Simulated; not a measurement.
CoPtO2:
```xyz
4
Lattice="1.4268 0.8238 5.9671 -1.4268 0.8238 5.9671 0.0000 -1.6476 5.9671" Properties=species:S:1:pos:R:3 pbc="T T T"
Pt     0.0000     0.0000     0.0000
Co     0.0000     0.0000     8.9506
O      0.0000     0.0000     2.0111
O      0.0000     0.0000    15.8902
```

Relaxed with PBE. Special points in fractions of this cell's reciprocal vectors: Γ (0.000, 0.000, 0.000); T (0.500, 0.500, 0.500); H2 (0.821, 0.179, 0.500); H0 (0.500, -0.179, 0.179); L (0.500, 0.000, 0.000); S0 (0.340, -0.340, 0.000); S2 (0.660, 0.000, 0.340); F (0.500, 0.000, 0.500).

Task: List the band energies nearest the Fermi level at these points for PBE (plane waves, PAW).

Result: In eV from the Fermi level; about four levels below and three above (degenerate sets whole), none deeper than 8.9 eV; points with the same levels are listed once.

```
k                           below           above
--  -----------------------------  --------------
Γ   -1.92 -1.92 -1.61 -1.61 -1.49  1.78 1.78 2.63
T   -1.83 -1.83 -0.89 -0.78 -0.78  1.37 1.37 3.88
H2        -2.31 -1.53 -1.32 -0.98  0.42 1.00 1.52
L         -1.45 -1.25 -1.03 -0.06  0.95 1.23 1.26
S0        -2.32 -1.53 -1.33 -0.97  0.40 1.02 1.49
F         -1.81 -1.25 -1.06 -0.06  0.10 1.67 2.10
```

Space group R-3m. The PBE relaxation kept the symmetry of its start. The workflow began spin-polarised and lost its moments. No Hubbard U is applied. The compound is a true metal: with an odd number of electrons per cell and no moments, a band must stay partly filled. Spin–orbit coupling is left out wherever it is not named.

Potentials: the later of the program's two PAW sets.
